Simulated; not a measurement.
An input:

Input:
```yaml
crystal:
  lattice:
    - [0.0, 2.9986410289, 2.9986410289]
    - [2.9986410289, 0.0, 2.9986410289]
    - [2.9986410289, 2.9986410289, 0.0]
  atoms:
    - { symbol: Te, position: [0.0, 0.0, 0.0] }
    - { symbol: Cd, position: [0.5, 0.5, 0.5] }
kpoints:
  mp_grid: { grid: [12, 12, 12] }
  band_path:
    path:
      - [[0.0, 0.0, 0.0], [0.5, 0.0, 0.5], [0.625, 0.25, 0.625]]  # Γ-X-U
      - [[0.375, 0.375, 0.75], [0.0, 0.0, 0.0], [0.5, 0.5, 0.5], [0.5, 0.25, 0.75], [0.5, 0.0, 0.5]]  # K-Γ-L-W-X
    npoints: 18
basis: { xc_grid: 2 }
hamiltonian:
  xc: pbesol
  pseudopotentials: { kind: paw }
scf:
  n_extra_bands: 8
  convergence: { dr2_threshold: 0.0000000001 }
  occupations: { method: gaussian, width: 0.05 }
checkpoint: { write: metal.run }
output:
  forces: true
  stress: true
  eigenvalues: true
  cutoff_correction: 700 eV
  dos:
    e_range: [-15.0, 12.0]
    de: 0.05
    nscf_kmesh: { grid: [18, 18, 18] }
    projected: { site_lists: { cell: [Cd, Te] } }
```

Q: How many symmetry operations and irreducible k-points will the run report?

A: 48 operations, 72 of 1728 k-points.

Q: With a cutoff of 420 eV, how many plane waves at Γ?

A: 1067.

It took about 12 core-seconds (a rough figure) on shared server cores.

Space group Fm-3m (rock salt). This is a known high-pressure phase of the composition, computed here at zero pressure and temperature. Symmetry was held in the PBEsol relaxation; of distortions, only those at the zone centre were tested. Scalar-relativistic: spin–orbit coupling is off unless named, which matters more the heavier the elements.

Potentials: the later of the program's two PAW sets.

The program is a plane-wave DFT code.
